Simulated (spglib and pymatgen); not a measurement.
Space group Cc (No. 9); a = 6.6710 Å, b = 11.7237 Å, c = 6.6856 Å, α = γ = 90.00°, β = 108.47°

```csv
atom,site,symmetry,x,y,z
Si,4a,1,0.0294,0.0849,0.0243
Cu,4a,1,0.0120,0.2452,0.5026
Cu,4a,1,0.0029,0.4130,0.0002
Se,4a,1,0.3861,0.0847,0.1226
Se,4a,1,0.3909,0.7419,0.1269
Se,4a,1,0.3908,0.4215,0.1449
```

Problem. Generate every atomic position in the conventional cell.

Solution. 24 atoms, in fractional coordinates:

```tsv
atom	x	y	z
Si	0.0294	0.0849	0.0243
Si	0.0294	0.9151	0.5243
Si	0.5294	0.4151	0.5243
Si	0.5294	0.5849	0.0243
Cu	0.0120	0.2452	0.5026
Cu	0.0120	0.7548	0.0026
Cu	0.5120	0.2548	0.0026
Cu	0.5120	0.7452	0.5026
Cu	0.0029	0.4130	0.0002
Cu	0.0029	0.5870	0.5002
Cu	0.5029	0.0870	0.5002
Cu	0.5029	0.9130	0.0002
Se	0.3861	0.0847	0.1226
Se	0.3861	0.9153	0.6226
Se	0.8861	0.4153	0.6226
Se	0.8861	0.5847	0.1226
Se	0.3909	0.2581	0.6269
Se	0.3909	0.7419	0.1269
Se	0.8909	0.2419	0.1269
Se	0.8909	0.7581	0.6269
Se	0.3908	0.4215	0.1449
Se	0.3908	0.5785	0.6449
Se	0.8908	0.0785	0.6449
Se	0.8908	0.9215	0.1449
```

Coordinates from mp-15896 of the Materials Project (computed, not measured). Analysis: spglib and pymatgen, 0.01 Å.
